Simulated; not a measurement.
A starting guess for Nb:

```
CELL_PARAMETERS angstrom
     -1.65000     1.65000     1.65000
      1.65000    -1.65000     1.65000
      1.65000     1.65000    -1.65000
ATOMIC_POSITIONS crystal
  Nb 0.00000 0.00000 0.00000
```

What pressure does DFT-PBE with PAW potentials find here?

1.8 GPa.

Cell and atoms are relaxed under the start's symmetry. What changes?

The volume grows by 1.1 % and the energy changes by -1 meV/atom; space group Im-3m. Structure at the end of this first relaxation, on a 14×14×14 k-mesh:
```
CELL_PARAMETERS angstrom
     -1.65595     1.65595     1.65595
      1.65595    -1.65595     1.65595
      1.65595     1.65595    -1.65595
ATOMIC_POSITIONS crystal
  Nb 0.00000 0.00000 0.00000
```

The cell was relaxed with PBE under the symmetry of its start. No spin polarisation was allowed.

Potentials: the earlier of the program's two PAW sets.
